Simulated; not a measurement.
KF:
```
KF
1.0
    3.17648     0.00000     0.00000
    0.00000     3.17648     0.00000
    0.00000     0.00000     3.17648
K F
1 1
Cartesian
  0.00000   0.00000   0.00000
  1.58824   1.58824   1.58824
```

Relaxed with PBEsol. Special points in fractions of this cell's reciprocal vectors: Γ (0.000, 0.000, 0.000); X (0.000, 0.500, 0.000); M (0.500, 0.500, 0.000); R (0.500, 0.500, 0.500).

### Question
List the band energies nearest the valence-band maximum at these points for PBEsol in a plane-wave PAW code.

### Answer
In eV from the valence-band maximum; about four levels below and three above (degenerate sets whole), none deeper than 8.9 eV; points with the same levels are listed once.

| k | below | above |
|---|---|---|
| Γ | -0.04 -0.04 -0.04 | 6.65 8.30 8.30 |
| X | -1.36 -0.19 -0.19 | 9.39 9.77 11.48 |
| M | -0.63 -0.63 0.00 | 8.58 9.16 12.09 12.09 |
| R | -1.20 -1.20 -1.20 | 10.71 10.71 10.71 |

Space group Pm-3m (CsCl type). The workflow started from a Materials Project entry (that database holds measured and hypothetical structures alike); the Crystallography Open Database copy checked does not list it. It is not the phase usual at ambient conditions (space group No. 225). The cell was relaxed with PBEsol under the symmetry of its start; whether a distortion lowers the energy is not shown.

Potentials: the later of the program's two PAW sets.
